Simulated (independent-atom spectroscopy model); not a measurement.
Calculated for a thin film: kinematic factor at the mean atomic weight, Rutherford cross section in the laboratory frame with L'Ecuyer screening, area = atoms × cross section. Energy loss, isotope splitting and nuclear resonances are left out, resolution is ideal, and atoms about as light as the ion give no peak. Conditions: 2 MeV ⁴He ions, scattering angle 160°.

Task: Which composition gives this spectrum?

```
energy (keV)  relative intensity
        1049                 1.1
        1755               100.0
```

In this model the signal per atom, relative to the largest, is 0.0552 for the peak at 1049, 1.00 for the peak at 1755.

A. Mg₁₅Sn
B. MgSn₃
C. MgSn₅
D. MgSn₂

Result: C. Assignments: 1049 Mg, 1755 Sn. Intensity over signal per atom gives Mg 1.1/0.0552 ≈ 20, Sn 100.0/1.00 ≈ 100, in the ratio 1 : 5.
